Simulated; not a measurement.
Relaxed-ion elastic tensor of SiBCN in space group P3m1 (No. 156; B on 1b, Si on 1c, C on 1b, N on 1c) in GPa (Voigt order), PBEsol (plane waves, PAW); density 3.28 g/cm³, 8.22 Å³ per atom.

```tsv
	1	2	3	4	5	6
1	524	153	77.5	42.4	0.0	0.0
2	153	524	77.5	-42.4	0.0	0.0
3	77.5	77.5	731	0.0	0.0	0.0
4	42.4	-42.4	0.0	176	0.0	0.0
5	0.0	0.0	0.0	0.0	176	42.4
6	0.0	0.0	0.0	0.0	42.4	186
```

Question: Is the crystal mechanically stable?

Answer: Yes: the smallest eigenvalue of C is 138 GPa.

Question: Work out the Voigt, Reuss and Hill averages.

Answer: K_V = 266, K_R = 264, K_H = 265; G_V = 205, G_R = 187, G_H = 196 GPa.

Question: Give Young's modulus, Poisson's ratio, Pugh's ratio and the universal anisotropy index.

Answer: E = 9KG/(3K + G) = 472 GPa; ν = 0.20; K/G = 1.35 (brittle by the Pugh limit of 1.75); A_U = 5G_V/G_R + K_V/K_R − 6 = 0.51.

Question: Estimate the sound speeds and the Debye temperature.

Answer: v_l = √((K + 4G/3)/ρ) = 12700 m/s, v_t = √(G/ρ) = 7730 m/s, mean 8540 m/s; Θ = (h/k)(3n/4πV)^(1/3) v_m = 1260 K.

Question: Solve the Christoffel equation for the three sound speeds along x, y, z.

Answer: Eigenvalues of C_ijkl n_j n_l equal ρv² (piezoelectric stiffening left out). In km/s, slowest first: x 6.48, 8.25, 12.64; y 7.21, 7.52, 12.71; z 7.32, 7.32, 14.93.

Question: How much does each axis shrink under pressure?

Answer: Linear compressibilities β_i = Σ_j S_ij (j = 1 to 3): x 1.4, y 1.4, z 1.1 per TPa.

The start of the workflow was typed in or built on a structure type; neither database checked (COD, Materials Project) lists it. Its standing as an ambient phase is unchecked. The PBEsol relaxation kept the symmetry of its start; phonons on a q-mesh show no instability. The volume moved by -19 % from the start of the relaxation.

Potentials: the earlier of the program's two PAW sets. The files were generated under PBE; for other functionals the program regenerates the frozen cores, and for LDA and PBEsol the local potential too.
